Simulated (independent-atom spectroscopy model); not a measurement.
**X-ray reflectivity of W / LiNbO₃ / Si**

Model calculation of the specular X-ray reflectivity by Parratt recursion with Névot-Croce roughness and Henke factors; no beam divergence or background; θ is the grazing angle of incidence, not 2θ. Photon energy 10000 eV; layers from the top.

| layer | density (g/cm³) | thickness (nm) | roughness of its top (nm) |
| --- | --- | --- | --- |
| W | 17.84 | 23.7 | 0.38 |
| LiNbO₃ | 4.56 | 23.5 | 0.61 |
| Si | 2.33 | substrate | 0.27 |

```
θ (°)  log₁₀ R
 0.07    -0.01
 0.09    -0.01
 0.11    -0.02
 0.13    -0.02
 0.15    -0.02
 0.17    -0.03
 0.19    -0.03
 0.21    -0.03
 0.23    -0.04
 0.25    -0.04
 0.27    -0.05
 0.29    -0.06
 0.31    -0.06
 0.33    -0.07
 0.35    -0.09
 0.37    -0.11
 0.39    -0.16
 0.41    -0.27
 0.43    -0.62
 0.45    -0.77
 0.47    -0.75
 0.49    -1.05
 0.51    -1.63
 0.53    -1.27
 0.55    -1.17
 0.57    -1.34
 0.59    -1.65
 0.61    -2.12
 0.63    -1.92
 0.65    -1.59
 0.67    -1.60
 0.69    -1.88
 0.71    -2.25
 0.73    -2.49
 0.75    -2.37
 0.77    -2.04
 0.79    -1.95
 0.81    -2.14
 0.83    -2.57
 0.85    -2.82
```

The reflectivity stays below one half from 0.43° on. Away from its ends the grid shows 4 minima deeper than 0.02 in log₁₀ R, and log₁₀ R is -2.8 at 0.85°. Above the critical angle this step would barely resolve the fastest fringes.
